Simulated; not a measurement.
SiB2Mo2:
```xyz
5
Lattice="1.5227 -5.5419 0.0000 1.5227 5.5419 0.0000 0.0000 0.0000 3.1135" Properties=species:S:1:pos:R:3 pbc="T T T"
Si     0.0000     0.0000     0.0000
Mo     1.5227     1.5137     1.5567
Mo     1.5227    -1.5137     1.5567
B      1.5227     3.2489     0.0000
B      1.5227    -3.2489     0.0000
```

Relaxed with PBEsol.

Task: Decompose the optical modes at the zone centre into irreducible representations, and say which are infrared and Raman allowed.

Result: Point group mmm: Γ_opt = 2Ag + 2B1g + 2B1u + 2B2u + 2B3g + 2B3u. Infrared: B1u, B2u, B3u. Raman: Ag, B1g, B3g.

Task: Assign frequencies (DFPT, the unnamed program at the PBEsol level (PAW)).

Result: B3g 140, B1g 178, B3u 249, B1u 255, Ag 267, B2u 308, B3u 488, B2u 502, B3g 520, B1u 533, Ag 594, B1g 794 cm⁻¹.

Subscripts of B labels follow the axes of the standard setting.

Space group Cmmm. The start of the workflow was typed in or built on a structure type; neither database checked (COD, Materials Project) lists it. Whether it is the stable phase at ambient conditions was not checked. The cell was relaxed with PBEsol under the symmetry of its start; whether a distortion lowers the energy is not shown. The run is not spin-polarised. As this level gives no gap, phonon frequencies hold no LO–TO term and depend on the k-mesh and smearing (Fermi–Dirac, 0.1 eV here).

Potentials: the earlier of the program's two PAW sets. The files were generated under PBE; for other functionals the program regenerates the frozen cores, and for LDA and PBEsol the local potential too.
